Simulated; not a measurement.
SrO:
```cif
data_O2Sr2
_chemical_formula_sum 'Sr2 O2'
_space_group_name_H-M_alt 'P63/mmc'
_space_group_IT_number 194
_space_group_name_Hall '-P 6c 2c'
_cell_length_a 4.18905
_cell_length_b 4.18905
_cell_length_c 5.04930
_cell_angle_alpha 90.000
_cell_angle_beta 90.000
_cell_angle_gamma 120.000
loop_
_atom_site_label
_atom_site_type_symbol
_atom_site_symmetry_multiplicity
_atom_site_Wyckoff_symbol
_atom_site_fract_x
_atom_site_fract_y
_atom_site_fract_z
_atom_site_occupancy
Sr1 Sr 2 d 0.66667 0.33333 0.25000 1
O1 O 2 c 0.33333 0.66667 0.25000 1
```

Relaxed at zero pressure with DFT-LDA with PAW potentials.

Question: The volume is lowered by 3 % and shape and atoms relax at that volume. What pressure results, and how do the axes share the change?

Answer: 2.7 GPa; a -1.1 %, b -1.1 %, c -0.9 %; the energy rises by 5 meV/atom.

Question: The gap sampled on the k-mesh is 2.64 eV before. And after?

Answer: 2.74 eV.

Question: Give the new structure.

Answer: 
Space group P6₃/mmc (No. 194); a = b = 4.1438 Å, c = 5.0054 Å, α = β = 90.00°, γ = 120.00°

```json
[
 {"atom": "Sr", "site": "2d", "symmetry": "-6m2", "x": "0.6667", "y": "0.3333", "z": "0.2500"},
 {"atom": "O", "site": "2c", "symmetry": "-6m2", "x": "0.3333", "y": "0.6667", "z": "0.2500"}
]
```

The phase is kept; no other phase was compared at this pressure.

Space group P6_3/mmc. The first step of the workflow began from a Materials Project structure, measured or hypothetical; the Crystallography Open Database copy checked does not list it. It is not the phase usual at ambient conditions (space group No. 225). Symmetry was held in the LDA relaxation; whether a distortion lowers the energy is not shown. Spin–orbit coupling is left out wherever it is not named.

Potentials: the later of the program's two PAW sets.
